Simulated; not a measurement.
Na2Te (antifluorite), relaxed with r2SCAN, was run in a PAW code under altered settings. All numbers are computed, without spin polarisation but where a row says otherwise.

```yaml
crystal:
  lattice:
    - [0.00000, 3.63908, 3.63908]
    - [3.63908, 0.00000, 3.63908]
    - [3.63908, 3.63908, 0.00000]
  atoms:
    - { symbol: Te, position: [0.00000, 0.00000, 0.00000] }
    - { symbol: Na, position: [0.25000, 0.25000, 0.25000] }
    - { symbol: Na, position: [0.75000, 0.75000, 0.75000] }
```

The base run's other keys:
```yaml
kpoints:
  mp_grid: { grid: [4, 4, 4] }
hamiltonian:
  xc: hse06
scf:
  occupations: { method: fixed }
  n_extra_bands: 4
```

It takes 12 iterations with 1893 plane waves at 420 eV and 8 k points, and leaves a mean stress of +0.10 GPa. The gap over this mesh is 2.886 eV.

Outcomes, with energy and stress as changes against the base:

| setting | outcome | ΔF (meV/atom) | Δ mean stress (GPa) | gap on the mesh (eV) | iterations |
| --- | --- | --- | --- | --- | --- |
| PBE hybrid, exx coeff 0.05, omega 0.5 1/Å | converged | – | +0.3 | 2.160 | 9 |
| PBE hybrid, exx coeff 0.15, omega 0.5 1/Å | converged | – | +0.2 | 2.312 | 9 |
| PBE hybrid, exx coeff 0.15, unscreened | converged | – | +0.1 | 2.940 | 11 |
| PBE hybrid, exx coeff 0.15, omega 0.1 1/Å | converged | – | +0.1 | 2.727 | 11 |
| scf.occupations: cold 0.5 | converged | 0.0 | 0.0 | 2.886 | 15 |
| basis.ecutwfc: 80 | not converged | – | – | – | 14 |

A dash marks a value that wasn't obtained or can't be compared. Stress is positive in compression.

- PBE hybrid, exx coeff 0.05, omega 0.5 1/Å. That is 5 % exact exchange, screened with ω = 0.5 1/Å, against HSE06's 25 % screened at 0.208 1/Å. The mean stress moves by +0.3 GPa and the gap on the mesh by -0.725 eV (to 2.160). Totals of different functionals aren't comparable.
- PBE hybrid, exx coeff 0.15, omega 0.5 1/Å. That is 15 % exact exchange, screened with ω = 0.5 1/Å, against HSE06's 25 % screened at 0.208 1/Å. The mean stress moves by +0.2 GPa and the gap on the mesh by -0.573 eV (to 2.312). Totals of different functionals aren't comparable.
- PBE hybrid, exx coeff 0.15, unscreened. That is 15 % exact exchange, at all ranges, against HSE06's 25 % screened at 0.208 1/Å. The mean stress moves by +0.1 GPa and the gap on the mesh by +0.054 eV (to 2.940). Totals of different functionals aren't comparable.
- PBE hybrid, exx coeff 0.15, omega 0.1 1/Å. That is 15 % exact exchange, screened with ω = 0.1 1/Å, against HSE06's 25 % screened at 0.208 1/Å. The mean stress moves by +0.1 GPa and the gap on the mesh by -0.159 eV (to 2.727). Totals of different functionals aren't comparable. The program warns that on this mesh the truncation of the exchange isn't bounded, so part of the change can be an error of the mesh.
- basis.ecutwfc: 80. The iterations end on a state that fails one of the program's checks, so there is no result. Error: refused after 2 iterations: one_centre_occupation = 3.99e0 (threshold 2.00e0); read on the Na atom at site 2 (counted from 0), in its partial waves of l = 1. The loop had accepted its state. The figure is how many electrons the atom's PAW partial-wave expansion lays in one spin orbital inside its sphere. […]

Within 1 meV an atom, 0.1 GPa and 0.005 eV of the base stay: scf.occupations: cold 0.5.

Spin-orbit coupling is left out, which matters wherever the heavy atoms make up the band edges.

The stress of a hybrid is loosely converged in these runs.

The meshes of the hybrids are coarse, so their gaps aren't converged to the digits shown.

Cost: 7 timed runs behind this (inputs of 3 atoms; 1 unconverged or failed) lasted 2.2 to 19 s of wall time each (median 13 s), on 4 threads (processor not recorded). Of these: HSE06 single point, 13 s. Launch command: `dft run input.yaml --threads 4 --pin off --max-ram 3686MiB --backend cpu --events-out ev --progress --plain --runs-dir out`. The program was a development build.
